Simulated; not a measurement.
Given:

ZrCl4:
```yaml
crystal:
  lattice:
    - [6.14400, 0.00000, 0.00000]
    - [0.00000, 7.14678, 0.00000]
    - [-1.99563, 0.00000, 5.73803]
  atoms:
    - { symbol: Zr, position: [0.00000, 0.83105, 0.75000] }
    - { symbol: Zr, position: [0.00000, 0.16895, 0.25000] }
    - { symbol: Cl, position: [0.73711, 0.37300, 0.00952] }
    - { symbol: Cl, position: [0.26289, 0.62700, 0.99048] }
    - { symbol: Cl, position: [0.26289, 0.37300, 0.49048] }
    - { symbol: Cl, position: [0.73711, 0.62700, 0.50952] }
    - { symbol: Cl, position: [0.23461, 0.88939, 0.49596] }
    - { symbol: Cl, position: [0.76539, 0.11061, 0.50404] }
    - { symbol: Cl, position: [0.76539, 0.88939, 0.00404] }
    - { symbol: Cl, position: [0.23461, 0.11061, 0.99596] }
```

This is the LDA-relaxed structure.

### Question
All from LDA (plane waves, PAW), unless another level is named. Predict the band gap.

### Answer
3.34 eV (indirect).

### Question
Give the formation energy from the elements (no fitted shifts).

### Answer
-1.77 eV/atom.

### Question
Predict the hole effective mass.

### Answer
0.93, 1.0, 7.7 mₑ (principal values).

### Question
What about the valence-band maximum?

### Answer
at Γ.

Space group P2/c. The first step of the workflow began from a Materials Project structure, measured or hypothetical; the Crystallography Open Database files this formula in space group No. 13, but the cells were not matched. Its standing as an ambient phase is unchecked. Symmetry was held in the LDA relaxation; whether a distortion lowers the energy is not shown. The run is not spin-polarised. A crystal of weakly bound chains computed without a dispersion correction: the cell and the soft elastic constants depend strongly on that. The references are the lowest solids computed at this level, not always the standard phases (solids in place of the gases). Spin–orbit coupling is left out wherever it is not named.

Potentials: the earlier of the program's two PAW sets. The files were generated under PBE; for other functionals the program regenerates the frozen cores, and for LDA and PBEsol the local potential too.
